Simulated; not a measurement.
GdMg:
```xyz
2
Lattice="3.8347 0.0000 0.0000 0.0000 3.8347 0.0000 0.0000 0.0000 3.8347" Properties=species:S:1:pos:R:3 pbc="T T T"
Gd     1.9173     1.9173     1.9173
Mg     0.0000     0.0000     0.0000
```
The run started spin-polarised and ended ferromagnetic.

Relaxed with r²SCAN. Special points in fractions of this cell's reciprocal vectors: Γ (0.000, 0.000, 0.000); X (0.000, 0.500, 0.000); M (0.500, 0.500, 0.000); R (0.500, 0.500, 0.500).

Question: List the band energies nearest the Fermi level at these points for DFT-r²SCAN with PAW potentials.

Answer: In eV from the Fermi level; about four levels below and three above (degenerate sets whole), none deeper than 8.9 eV; points with the same levels are listed once.

| k | below | above |
|---|---|---|
| Γ ↑ | -5.65 -5.65 -5.65 -5.62 -1.01 -1.01 | 3.56 3.56 3.56 |
| X ↑ | -5.61 -5.61 -3.58 -2.97 -0.24 | 1.34 1.34 3.86 |
| M ↑ | -2.90 -1.10 -0.21 -0.21 | 1.94 1.94 4.77 |
| R ↑ | -5.62 -5.62 -5.62 -1.65 -1.65 -1.65 | 2.22 3.30 3.30 3.30 |
| Γ ↓ | -5.46 | 0.68 0.68 1.50 1.50 1.50 |
| X ↓ | -2.50 -2.46 | 1.35 1.51 1.53 1.53 |
| M ↓ | -2.52 | 0.38 0.38 0.60 |
| R ↓ | -1.04 -1.04 -1.04 | 0.82 1.56 1.56 1.56 |

Space group Pm-3m (CsCl type). The workflow started from a Materials Project entry (that database holds measured and hypothetical structures alike); the Crystallography Open Database files this formula in space group No. 221, but the cells were not matched. Its standing as an ambient phase is unchecked. Symmetry was held in the r²SCAN relaxation; its stability against distortions is not shown here. Spin order of the final state: ferromagnetic, chosen from 3 collinear starts compared on coarse meshes (ties went to the first, and starts can fall back to one state), not a proven ground state. The 4f shell is in the valence, and the state reached may lie above the lowest one. Other orbital occupations within this spin state were not tried. No Hubbard U is applied. Spin–orbit coupling is left out wherever it is not named.

Potentials: the later of the program's two PAW sets.
